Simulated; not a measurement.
A distorted cell of LaGa₂ (space group P6/mmm):

```
CELL_PARAMETERS angstrom
      4.11546     0.00000     0.00000
     -2.05773     3.56410     0.00000
      0.00000     0.00000     4.74495
ATOMIC_POSITIONS crystal
  La 0.00000 0.00000 0.00000
  Ga 0.33333 0.66667 0.50000
  Ga 0.66667 0.33333 0.50000
```

Method: PBE (plane waves to 420 eV, PAW, scalar-relativistic). k mesh 12×12×11 (Γ-centred), Fermi-Dirac smearing 0.05 eV. Energies are smeared free energies. Compression counts positive. With partly filled bands, the response to shear is sensitive to the k mesh, so small differences along c/a are uncertain. LaGa2 is run without spin polarisation. LaGa2 was relaxed with its symmetry unable to fall.

### Question
What is the stress tensor (GPa)?

### Answer
```
    8.8      0.0      0.0
    0.0      8.8      0.0
    0.0      0.0     -3.2
```
The pressure, a third of the trace, is 4.8 GPa.

### Question
It is the relaxed cell deformed to V/V₀ = 0.960, (c/a)/(c/a)₀ = 1.120, c along z, fractional positions held. What is its energy relative to the relaxed cell?

### Answer
78 meV/atom.

(Under strain, the slope of the energy per volume gives the stress and its curvature an elastic modulus.)
